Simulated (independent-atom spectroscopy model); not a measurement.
Microprobe k-ratios of PI₂

Material: PI₂, density 4.345 g/cm³ (from a cell in the Crystallography Open Database). k-ratios are calculated against notional pure-element standards by Monte Carlo with 8000 tracks; absorption is included, secondary fluorescence is not, and H to Be give no line.

Beam 25 keV at normal incidence, take-off angle 40°.

```
line  mass share (%)  k-ratio  k / mass fraction  escaping fraction  mean depth (nm)
P Kα            10.9   0.0628               0.58               0.40              970
I Lα            89.1    0.858               0.96               0.80              890
```

Run: 3.1 s of CPU time on 1 thread of Intel(R) Xeon(R) Processor @ 2.60GHz (shared host), peak memory 0.87 GiB. The time includes the standards where they had not yet been cached.
